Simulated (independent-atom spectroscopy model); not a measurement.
Simulated characterisation of NaLa₂OsO₆

Density 7.037 g/cm³ (from a DFT-relaxed cell); formula mass 587 g/mol; mass fractions Na 3.9 %, La 47.3 %, Os 32.4 %, O 16.4 %.

**Electron mean free paths.** Calculated: TPP-2M for λ, Dirac partial waves of free atoms for elastic scattering, and the effective attenuation length L = λ(1 − 0.738 ω), ω being the single-scattering albedo. The TPP-2M gap parameter is set to 0, which shortens the paths if the solid is an insulator. Both formulas are extrapolated above 2 keV.

TPP-2M valence count per formula unit: 63; free-electron plasmon energy 25.0 eV.

```
energy (eV)  inelastic λ (nm)  elastic (nm)  transport (nm)  albedo  attenuation length (nm)
        100             0.476         0.246           0.796   0.374                    0.344
        161             0.554         0.325            1.17   0.321                    0.423
        500              1.07         0.618            2.83   0.273                    0.850
        700              1.35         0.746            3.90   0.257                     1.09
       1000              1.75         0.915            5.68   0.236                     1.45
       2000              2.99          1.38            13.0   0.187                     2.58
       3370              4.55          1.92            26.1   0.149                     4.05
       5000              6.30          2.47            45.1   0.122                     5.73
```

**Electron-excited X-ray lines.** Simulated for a thin foil from relativistic binary-encounter-Bethe cross sections with tabulated yields, Coster-Kronig feeding and branching; no absorption or detector response. Only a fixed set of main lines is modelled (Kα, Kβ; from Sc Lℓ, Lη, Lα, Lβ1-4,6,15, Lγ1-3; from Gd Mα and Mβ, which are rough), and Siegbahn partners within 80 eV are merged at their weighted mean. Lines under 0.5 % are left out.

Conditions: 120 keV beam, spectrum up to 10 keV.

```
energy (keV)  assignment  relative intensity
       0.525     O Kα1,2               100.0
       1.041    Na Kα1,2                22.7
       1.909    Os Mα1,2                51.2
       1.977       Os Mβ                15.6
       4.121       La Lℓ                 2.2
       4.529       La Lη                0.69
       4.649    La Lα1,2                56.2
       5.042      La Lβ1                24.8
       5.062      La Lβ4                 3.8
       5.143      La Lβ3                 5.8
       5.384   La Lβ2,15                 9.2
       5.792      La Lγ1                 4.1
       6.069    La Lγ2,3                 2.2
       7.822       Os Lℓ                 1.4
       8.904    Os Lα1,2                28.7
```

**Photon attenuation.** Computed as the mass-weighted sum of elemental attenuation coefficients from the Elam tables.

```
hν (keV)  μ/ρ (cm²/g)  half-value layer (mm)  photo (%)  coherent (%)  incoherent (%)
    3.66        707.6                0.00139       99.2           0.8             0.0
       5        326.8                0.00301       98.4           1.5             0.0
    8.69        185.1                0.00532       98.2           1.8             0.0
   17.48        53.72                 0.0183       96.8           3.0             0.2
      30        12.99                 0.0758       93.0           6.2             0.8
      50        8.974                  0.110       94.6           4.1             1.3
    64.4        4.636                  0.212       92.2           5.4             2.5
   140.5        1.127                  0.874       84.7           5.8             9.5
     300       0.2249                   4.38       53.8           7.2            39.0
   661.7      0.08542                   11.5       19.9           4.2            75.9
```
